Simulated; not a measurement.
Property card for two-dimensional VGe2P4

VGe2P4:
```yaml
crystal:
  lattice:
    - [3.56975, 0.00000, 0.00000]
    - [-1.78487, 3.09149, 0.00000]
    - [0.00000, 0.00000, 45.00000]
  atoms:
    - { symbol: P, position: [0.33333, 0.66667, 0.39439] }
    - { symbol: Ge, position: [0.66667, 0.33333, 0.41856] }
    - { symbol: P, position: [0.66667, 0.33333, 0.47062] }
    - { symbol: V, position: [0.00000, 0.00000, 0.50000] }
    - { symbol: P, position: [0.66667, 0.33333, 0.52938] }
    - { symbol: Ge, position: [0.66667, 0.33333, 0.58144] }
    - { symbol: P, position: [0.33333, 0.66667, 0.60561] }
```
The run is spin-polarised; directions of the spins, atom by atom: 0 0 0 ↑ 0 0 0.
Free-standing layer in the xy plane with vacuum along z and no interaction between images.

Method: plane-wave PAW PBE. Lattice and atoms are relaxed at this level; other levels are named.

Structure:

```
Quantity                                     Value
-------------------------------------  -----------
In-plane lattice                       a = 3.570 Å
Distance between the outermost nuclei       9.51 Å
```

Electronic structure:

```
Item                     Value
--------------------  --------
Gap, 24 × 24 k-mesh    0.05 eV
Work function          5.34 eV
```

The gap is about as wide as the smearing (0.05 eV), so whether the layer is a narrow-gap semiconductor or a metal in PBE is not settled here. The work function is taken from the Fermi level.

Magnetism:

```
Property                  Result
--------------  ----------------
Magnetic order     ferromagnetic
Net moment      0.14 μB per atom
```

Space group P-6m2 (MA2Z4 (prismatic core, outer Z over the empty site)-type). The layer was typed in or built on a layer type; whether it exists free-standing was not checked. The cell was relaxed with PBE under the symmetry of its start; whether a distortion lowers the energy is not shown. Spin order of the final state: ferromagnetic, the only order run, not a proven ground state. The cell computed holds one magnetic atom, so no antiferromagnetic order was within reach.

Potentials: the later of the program's two PAW sets.
